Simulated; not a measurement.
Relaxation: YbCo3B2

Run with:

```bash
dft run input.yaml --threads 2 --pin off --max-ram 4096MiB --backend cpu --events-out ev --progress --plain --runs-dir out
```

The input file (plane waves):

```yaml
crystal:
  lattice:
    - [4.949692, -0.049898, 0.079767]
    - [-2.518059, 4.217927, -0.008169]
    - [0.048324, 0.022185, 2.9176]
  atoms:
    - { symbol: Co, position: [0.535382, 0.075084, 0.478738] }
    - { symbol: Co, position: [0.491235, 0.496581, 0.558428] }
    - { symbol: Co, position: [0.991543, 0.497526, 0.581345] }
    - { symbol: Yb, position: [0.005055, 0.043133, 0.939572] }
    - { symbol: B, position: [0.36845, 0.702136, 0.091427] }
    - { symbol: B, position: [0.713849, 0.322286, 0.993263] }
kpoints:
  mp_grid: { grid: [4, 4, 6], shift: [0.5, 0.0, 0.5] }
magnetization:
  spin_polarized: true
scf:
  occupations: { method: fermi_dirac, width: 0.0121 }
  lower_state_search: "off"
hamiltonian:
  pseudopotentials: { kind: paw }
  xc: pbe
basis:
  ecutwfc: 420
  fft_grid_basis: typed
relax:
  max_steps: 40
  cell: { p_target: 0.0 }
  f_tol: 0.03
output:
  forces: true
  stress: true
  eigenvalues: true
  bader: false
  populations: true
  elf: true
  write_potential: true
  volumetric_format: npy
  dos:
    e_range: [-12, 8]
    de: 0.05
    projected: { site_lists: { B: [B], Co: [Co], Yb: [Yb] } }
checkpoint:
  read: saved_state
```

Origin of the cell: a strained cell with displaced atoms, so it need not be a known compound.

The saved state is a converged single point of the same cell.

Output (shortened):

```
SCF iter   1: F=—  HF=-29484.541416 eV  Δρ=5.69e-3  dr2=9.39e-3  dr2_m=0.00e0  M=0.000 μB ∫|m|=0.000 μB
SCF iter   2: F=—  HF=-29484.560059 eV  Δρ=7.70e-3  dr2=1.10e-1  dr2_m=0.00e0  M=0.000 μB ∫|m|=0.000 μB  recentre
SCF iter   3: F=—  HF=-29484.548848 eV  Δρ=5.18e-3  dr2=1.23e-2  dr2_m=0.00e0  M=0.000 μB ∫|m|=0.000 μB
SCF iter   4: F=—  HF=-29484.555311 eV  Δρ=4.08e-3  dr2=3.09e-3  dr2_m=0.00e0  M=0.000 μB ∫|m|=0.000 μB
SCF iter   5: F=—  HF=-29484.563862 eV  Δρ=2.85e-3  dr2=1.49e-3  dr2_m=0.00e0  M=0.000 μB ∫|m|=0.000 μB
SCF iter   6: F=—  HF=-29484.572312 eV  Δρ=2.28e-4  dr2=5.43e-5  dr2_m=0.00e0  M=0.000 μB ∫|m|=0.000 μB
[… 3 lines left out …]
SCF iter  10: F=—  HF=-29484.572324 eV  Δρ=3.24e-5  dr2=1.86e-6  dr2_m=0.00e0  M=0.000 μB ∫|m|=0.000 μB
SCF iter  11: F=—  HF=-29484.572324 eV  Δρ=5.76e-5  dr2=6.51e-6  dr2_m=0.00e0  M=0.000 μB ∫|m|=0.000 μB
SCF iter  12: F=—  HF=-29484.572324 eV  Δρ=4.33e-5  dr2=4.21e-6  dr2_m=0.00e0  M=0.000 μB ∫|m|=0.000 μB
SCF iter  13: F=—  HF=-29484.572324 eV  Δρ=5.60e-5  dr2=7.69e-6  dr2_m=0.00e0  M=0.000 μB ∫|m|=0.000 μB
SCF iter  14: F=—  HF=-29484.572324 eV  Δρ=1.16e-5  dr2=2.92e-7  dr2_m=0.00e0  M=0.000 μB ∫|m|=0.000 μB
SCF iter  15: F=-29484.572324 eV  HF=-29484.572324 eV  Δρ=3.23e-6  dr2=1.83e-8  dr2_m=0.00e0  M=0.000 μB ∫|m|=0.000 μB
relax step   1: F+E_penalty+E_count = -29484.572324 eV  Δ(F+E_penalty+E_count) = +0.000e0 eV  max|allowed force component| = 7.033e0 eV/Å  Δτ_max = 0.0000 Å  P = +34.993 GPa  Ω = 60.526 Å³  ( […]
relax step   2: F+E_penalty+E_count = -29486.285231 eV  Δ(F+E_penalty+E_count) = -1.713e0 eV  max|allowed force component| = 4.200e0 eV/Å  Δτ_max = 0.1963 Å  P = +16.087 GPa  Ω = 62.604 Å³  e […]
relax step   3: F+E_penalty+E_count = -29487.546230 eV  Δ(F+E_penalty+E_count) = -1.261e0 eV  max|allowed force component| = 4.480e-1 eV/Å  Δτ_max = 0.2000 Å  P = +4.641 GPa  Ω = 63.145 Å³  e […]
relax step   4: F+E_penalty+E_count = -29487.602099 eV  Δ(F+E_penalty+E_count) = -5.587e-2 eV  max|allowed force component| = 1.752e-2 eV/Å  Δτ_max = 0.0612 Å  P = -1.900 GPa  Ω = 65.042 Å³ […]
relax step   5: F+E_penalty+E_count = -29487.606715 eV  Δ(F+E_penalty+E_count) = -4.616e-3 eV  max|allowed force component| = 9.691e-3 eV/Å  Δτ_max = 0.0030 Å  P = +0.113 GPa  Ω = 64.395 Å³ […]
relax step   6: F+E_penalty+E_count = -29487.606762 eV  Δ(F+E_penalty+E_count) = -4.706e-5 eV  max|allowed force component| = 4.191e-3 eV/Å  Δτ_max = 0.0014 Å  P = +0.006 GPa  Ω = 64.429 Å³ […]
relax step   7: F+E_penalty+E_count = -29487.614073 eV  Δ(F+E_penalty+E_count) = -7.311e-3 eV  max|allowed force component| = 4.214e-3 eV/Å  Δτ_max = 0.0000 Å  P = +0.211 GPa  Ω = 64.429 Å³  stress off target by 3.72e-1 GPa […]
relax step   8: F+E_penalty+E_count = -29487.614086 eV  Δ(F+E_penalty+E_count) = -1.347e-5 eV  max|allowed force component| = 3.685e-3 eV/Å  Δτ_max = 0.0008 Å  P = +0.008 GPa  Ω = 64.495 Å³ […]
relax step   9: F+E_penalty+E_count = -29487.614182 eV  Δ(F+E_penalty+E_count) = -9.538e-5 eV  max|allowed force component| = 3.747e-3 eV/Å  Δτ_max = 0.0000 Å  P = +0.008 GPa  Ω = 64.495 Å³  stress off target by 1.95e-2 GPa […]
SCF 9 converged in 14 iterations: F = -29487.614182 eV  dr2 = 5.65e-11
basis re-selected at this cell: Δ(F+E_penalty+E_count) = -9.538e-5 eV, ΔP = -0.000 GPa vs the last step (what re-selecting the basis moved, of the pressure what is left beyond the Pulay corre […]
SCF converged after 14 iterations
Magnetization: 0.0000 μB (40.5000 up, 40.5000 down)
Absolute magnetization: 0.0000 μB (∫|ρ↑−ρ↓|)
Spin contamination: 0.0000 ħ² per cell (⟨S²⟩ above its minimum at these occupations)
Per-site moments (μB) at R_I (Å): [(0.0, 0.853560), (0.0, 0.853671), (0.0, 0.853730), (0.0, 1.194219), (0.0, 0.853560), (0.0, 0.853610)]
Free energy (F): -29487.614182 eV
Harris-Foulkes:  -29487.614182 eV  (|F-HF|=4.00e-11)
Internal energy: -29487.610893 eV  (E = F + TS)
E sigma→0 (E₀):  -29487.612537 eV
Entropy (-TS):   -0.003289 eV (-0.548 meV/atom)
Fermi energy:    17.545779 eV
--- Per-component energies (eV) ---
  E_band       = -538.162317
  E_kinetic    = 1833.955765
  E_local      = -14314.146472  (includes V_loc(G=0)·N_el)
  E_nonlocal   = 1910.122742
  E_hartree    = 6138.045377
  E_xc         = -713.936551
  E_vxc        = -907.831920  (∫ρ·V_xc dr)
  E_paw        = -12044.164728  (= ΣΔE_a)
  E_vpaw       = -1336.353488  (= ΣTr[D̂ρ^β])
  E_aug_tail   = 0.000256  (compensation charges beyond the density's cutoff)
  E_ewald      = -12297.487282
  E_smearing   = -0.003289  (= −TS)
  Σ components = -29487.614182   (vs F -29487.614182, Δ=0.00e0)
--- Forces (eV/Å), atoms counted from 1 ---
  atom   1  Co     0.000139     0.000021    -0.000020
  atom   2  Co     0.000064     0.000404    -0.000106
  atom   3  Co    -0.000006     0.000264     0.000097
  atom   4  Yb    -0.000038     0.000012    -0.000058
  atom   5  B      0.003589     0.000205     0.000021
  atom   6  B     -0.003747    -0.000906     0.000065
  max |Σ_I F_I| component: 3.39e-8 eV/Å
--- Stress (GPa, compression-positive) ---
        0.003220       0.001198      -0.005103
        0.001198       0.018067      -0.004164
       -0.005103      -0.004164       0.002798
  P = ⅓ Tr σ = 0.0080 GPa (0.080 kbar)
--- Relaxed structure (7 steps of the walk, 7 accepted, 2 SCFs on fresh bases) ---
  F+E_penalty+E_count = -29487.614182 eV   max|allowed force component| = 3.747e-3 eV/Å   (the final SCF, on the basis selected at the relaxed cell)
  cell:  # Å, volume = 64.4946 Å³
    - [5.018717, -0.003160, -0.001066]
    - [-2.512006, 4.350814, 0.000135]
    - [0.000742, 0.000363, 2.954731]
  atoms:
    - { symbol: Co, position: [0.517580, 0.022791, 0.523796] }
    - { symbol: Co, position: [0.517572, 0.522776, 0.523799] }
    - { symbol: Co, position: [1.017585, 0.522780, 0.523791] }
    - { symbol: Yb, position: [0.017578, 0.022780, 1.023799] }
    - { symbol: B, position: [0.351236, 0.689655, 0.023794] }
    - { symbol: B, position: [0.683964, 0.355964, 1.023794] }
--- Löwdin populations: 6 sites ---
  site symbol       q [e]    m [muB]
     0     Co     16.3490     0.0000
     1     Co     16.3490     0.0000
     2     Co     16.3501     0.0000
     3     Yb     24.3108     0.0000
     4      B      3.6631     0.0000
     5      B      3.6631     0.0000
  spilling = 0.003886 (of n_electrons = 81.000000)
```

Before:

Space group P1 (No. 1); the run's cell has a = 4.951 Å, b = 4.912 Å, c = 2.918 Å, α = 90.21°, β = 88.13°, γ = 121.41°. Shortest distances: B–Co 1.66 Å, Co–Co 2.16 Å, B–Yb 2.46 Å, Co–Yb 2.50 Å, B–B 2.61 Å, Yb–Yb 2.92 Å.

After:

Space group P6/mmm (No. 191); the run's cell has a = 5.019 Å, b = 5.024 Å, c = 2.955 Å, α = 90.00°, β = 90.00°, γ = 120.04°. Shortest distances: B–Co 2.07 Å, Co–Co 2.51 Å, B–Yb 2.90 Å, B–B 2.90 Å, Co–Yb 2.91 Å, Yb–Yb 2.95 Å.

```
Free energy lowered by  : 507.0 meV/atom
Volume change           : 6.56 %
Final pressure          : 0.01 GPa
Relaxation steps listed : 9
```

Caveats: f shells without a U or exact exchange are poorly placed; no moments, though an odd count or open d shells may carry them; no spin-orbit coupling, though heavy elements are present; spin is on but no moment was typed; the given cell is far from equilibrium, with atoms too close or a volume far off; the k mesh is coarse if the cell is a metal.

Time: 3.1 min on 2 threads of Arm Neoverse V1 (shared host), peak memory 0.49 GiB, from a saved density.
